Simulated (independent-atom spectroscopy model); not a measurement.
## YbCdNi₄: calculated X-ray and electron spectroscopy data

Density 10.492 g/cm³ (from a DFT-relaxed cell); formula mass 520 g/mol; mass fractions Yb 33.3 %, Cd 21.6 %, Ni 45.1 %.

**Electron mean free paths.** Computed with TPP-2M (inelastic) and free-atom Dirac partial waves (elastic, transport); the effective attenuation length for overlayers is L = λ(1 − 0.738 ω) with albedo ω = λ/(λ + λ_tr). The TPP-2M gap parameter is set to 0, which shortens the paths if the solid is an insulator. Both formulas are extrapolated above 2 keV.

TPP-2M valence count per formula unit: 60; free-electron plasmon energy 31.7 eV.

```csv
energy (eV),inelastic λ (nm),elastic (nm),transport (nm),albedo,attenuation length (nm)
200,0.517,0.325,0.886,0.369,0.377
479,0.862,0.492,1.58,0.353,0.637
1200,1.66,0.788,4.15,0.286,1.31
1400,1.87,0.855,4.99,0.272,1.49
3000,3.39,1.31,13.6,0.199,2.89
5000,5.14,1.77,28.3,0.154,4.56
6370,6.28,2.07,40.8,0.133,5.66
8000,7.59,2.40,57.5,0.117,6.93
```

**X-ray fluorescence.** Simulated primary fluorescence of a thick homogeneous sample (Sherman equation, xraylib cascade cross sections); no secondary enhancement or detector response. Only a fixed set of main lines is modelled (Kα, Kβ; from Sc Lℓ, Lη, Lα, Lβ1-4,6,15, Lγ1-3; from Gd Mα and Mβ, which are rough), and Siegbahn partners within 80 eV are merged at their weighted mean. Lines under 1 keV or 0.3 % are left out.

Conditions: 17.479 keV photons, incidence 45°, take-off 45° from the surface.

```
energy (keV)  assignment  relative intensity  depth (μm)
       1.521    Yb Mα1,2                0.33        0.23
       3.133    Cd Lα1,2                0.45        0.72
       6.545       Yb Lℓ                 1.0         2.6
       7.411    Yb Lα1,2                29.3         3.4
       7.472    Ni Kα1,2               100.0         3.4
       7.580       Yb Lη                0.50         3.5
       8.265    Ni Kβ1,3                16.3         4.1
       8.313      Yb Lβ4                 4.0         4.2
       8.402      Yb Lβ1                12.4         2.4
       8.537      Yb Lβ3                 3.1         2.4
       8.757   Yb Lβ2,15                 3.8         2.6
       9.780      Yb Lγ1                 2.4         2.6
      10.121    Yb Lγ2,3                 1.4         2.5
```

The depth is the 1/e sampling depth of each line in this geometry.

**X-ray optical constants.** Computed refractive index n = 1 − δ + iβ (Henke tables, independent atoms, no near-edge structure). The attenuation length counts photoabsorption alone, and no critical angle is given where β exceeds 0.3 δ.

| hν (eV) | δ | β | attenuation length (μm) | critical angle (°) |
| --- | --- | --- | --- | --- |
| 91.84 | 5.470e-02 | 6.427e-02 | 0.0167 | – |
| 464 | 4.172e-03 | 2.287e-03 | 0.0930 | – |
| 881 | 1.303e-03 | 1.119e-03 | 0.100 | – |
| 1253.6 | 9.629e-04 | 3.780e-04 | 0.208 | – |
| 1486.7 | 6.643e-04 | 2.128e-04 | 0.312 | – |
| 4510.8 | 9.050e-05 | 1.212e-05 | 1.81 | 0.771 |
| 4590 | 8.751e-05 | 1.139e-05 | 1.89 | 0.758 |
| 9251.7 | 2.104e-05 | 2.652e-06 | 4.02 | 0.372 |
| 12398.4 | 1.242e-05 | 1.117e-06 | 7.12 | 0.286 |
| 19800 | 4.917e-06 | 1.974e-07 | 25.2 | 0.180 |

The total electron density is 2.79 per Å³.

**Photoelectron survey.** Simulated without chemical shifts from Dirac-Slater cross sections, dipole angular factors and TPP-2M paths; analyser transmission is flat. The TPP-2M gap parameter is set to 0, which shortens the paths if the solid is an insulator. Listed are full shells bound by more than 14 eV, with kinetic energy above 150 eV and area above 1 % of the strongest (a doublet is listed only if both partners pass the cuts on binding and kinetic energy, and then whole if its stronger partner passes 1 %); Auger lines and the 2s levels of N, O and F are left out, and shallow levels are bands in real solids.

Conditions: photon energy 1486.7 eV, 60° between source and analyser.

Peaks as binding energy (eV) (assignment, relative intensity): 24.1 (Yb 5p3/2, 2.0), 30.3 (Yb 5p1/2, 0.93), 52.0 (Yb 5s, 1.0), 63.9 (Cd 4p, 7.3), 66.2 (Ni 3p3/2, 18.5), 68.0 (Ni 3p1/2, 9.6), 109.8 (Cd 4s, 2.2), 110.8 (Ni 3s, 11.4), 182.4 (Yb 4d5/2, 24.0), 191.2 (Yb 4d3/2, 16.5), 339.7 (Yb 4p3/2, 12.7), 388.7 (Yb 4p1/2, 5.3), 405.2 (Cd 3d5/2, 30.2), 411.9 (Cd 3d3/2, 20.8), 480.5 (Yb 4s, 4.4), 618.4 (Cd 3p3/2, 19.2), 652.6 (Cd 3p1/2, 9.2), 772.0 (Cd 3s, 6.2), 852.7 (Ni 2p3/2, 100.0), 870.0 (Ni 2p1/2, 50.7), 1008.6 (Ni 2s, 31.4).
